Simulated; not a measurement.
# zincblende-structured AcS

The computed numbers are results of r²SCAN, scalar-relativistic (no spin polarisation) in a plane-wave PAW code at 600 eV, Γ-centred 10×10×10 mesh, 0.05 eV Gaussian smearing. The datasets are the program's generated set soft_2.

```
CELL_PARAMETERS angstrom
0.00000 3.38690 3.38690
3.38690 0.00000 3.38690
3.38690 3.38690 0.00000
ATOMIC_POSITIONS crystal
Ac 0.00000 0.00000 0.00000
S 0.25000 0.25000 0.25000
```

This is a trial structure made by placing the elements on a prototype's sites, so it needn't be the stable form.

**Question.** Which orbitals carry the states at the Fermi level, and how many states are there?

**Answer.** Within 0.1 eV of it: Ac 6d 66 %, Ac 7s 15 %, Ac 5f 10 % (shares among the projected shells). The density of states at the Fermi level is about 2.1 states/eV per cell, averaged over 0.3 eV.

Density of states (tetrahedra, averaged over 0.4 eV; states/eV per cell of 2 atoms; energy in eV from the Fermi level; projections on Löwdin-orthogonalised atomic orbitals, summed over sites):

```tsv
E	total	Ac 6d	S 3p	Ac 5f	Ac 7s	Ac 6p
-5.25	1.4	0.3	0.9	0.0	0.1	0.0
-4.85	4.1	0.6	2.9	0.2	0.3	0.0
-4.45	5.9	1.2	4.3	0.2	0.0	0.2
-4.05	3.6	0.4	2.9	0.2	0.0	0.1
-3.65	0.0	0.0	0.0	0.0	0.0	0.0
-3.25	0.0	0.0	0.0	0.0	0.0	0.0
-2.85	0.0	0.0	0.0	0.0	0.0	0.0
-2.45	0.0	0.0	0.0	0.0	0.0	0.0
-2.05	0.0	0.0	0.0	0.0	0.0	0.0
-1.65	0.0	0.0	0.0	0.0	0.0	0.0
-1.25	0.0	0.0	0.0	0.0	0.0	0.0
-0.85	0.1	0.0	0.0	0.0	0.0	0.0
-0.45	1.0	0.7	0.0	0.1	0.1	0.0
-0.05	2.2	1.4	0.1	0.2	0.3	0.0
0.35	1.7	0.8	0.2	0.3	0.3	0.0
0.75	0.8	0.6	0.1	0.1	0.0	0.0
1.15	3.8	2.8	0.3	0.4	0.1	0.0
1.55	1.2	0.9	0.0	0.2	0.0	0.0
1.95	2.3	1.6	0.1	0.4	0.0	0.0
2.35	1.8	1.1	0.0	0.5	0.1	0.0
2.75	1.6	0.7	0.0	0.5	0.2	0.0
3.15	3.3	1.2	0.1	1.4	0.3	0.0
3.55	3.6	1.4	0.1	1.6	0.2	0.0
3.95	5.5	1.8	0.1	2.9	0.3	0.0
```

With 27 valence electrons in the calculation's cell and no magnetic order, the bands, two electrons each, can't all be full or empty: band theory demands a metal. A formal count (Ac³⁺, S²⁻) leaves 1 electron a formula unit beyond the anions' closed shells. It goes into the bands above the anion p states, which fits the metal found.

No spin–orbit coupling, a notable omission for heavy elements. Spin polarisation wasn't tried.

Cost: a run of the r2SCAN single point behind this (2 atoms in its input) took 60 s (wall time) on 2 threads (processor not recorded). The program was a development build.
